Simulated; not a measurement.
The relaxed structure here is a generated cell of WC: the first start was made by placing the elements on the sites of a structure type, and the end was not matched to a known phase here, so it may be hypothetical. Known forms of WC include space group No. 187.

The end point of a relaxation of WC. Space group P4/nmm (No. 129). These are PBE (plane waves to 420 eV, PAW, scalar-relativistic) values and carry that method's errors.

Space group P4/nmm, origin choice 1 (No. 129); a = b = 3.063 Å, c = 4.488 Å, α = β = γ = 90.00°

```json
[
 {"atom": "W", "site": "2c", "symmetry": "4mm", "x": "0.5000", "y": "0.0000", "z": "0.2207"},
 {"atom": "C", "site": "2c", "symmetry": "4mm", "x": "0.0000", "y": "0.5000", "z": "0.2750"}
]
```

```json
{
  "volume_per_atom": "10.52 Å³",
  "band_gap": "no gap (metallic)",
  "Density of states at the Fermi level": "about 0.49 states/eV/atom (0.05 eV Fermi–Dirac broadening, 15×15×11 k-mesh)",
  "shortest_distances": "C–W 2.18 Å; W–W 2.93 Å; C–C 2.96 Å",
  "k-mesh": "15×15×11"
}
```

Band energies at high-symmetry points (eV from the Fermi level; labels of this space group; no spin-orbit coupling), from −5 eV up to 3.1 eV:

```
point                                                                    energies
-----  --------------------------------------------------------------------------
Γ      -2.77 -2.77 -2.70 -1.68 -1.68 -1.02 -1.02 -0.87 -0.64 -0.40 1.19 3.00 3.00
X                                                 -0.11 -0.11 1.45 1.45 1.97 1.97
M               -4.81 -4.81 -2.67 -2.67 -2.47 -2.47 1.28 1.28 2.67 2.67 3.07 3.07
Z                              -3.79 -3.41 -3.41 -2.30 -2.30 -0.25 0.61 0.61 0.68
R                                                   1.22 1.22 1.25 1.25 1.94 1.94
A                                                 -1.33 -1.33 2.62 2.62 2.67 2.67
```

No spin polarisation in the result.

The run could not lose the symmetry of its start: the end is stationary, and may be a saddle point rather than a minimum.
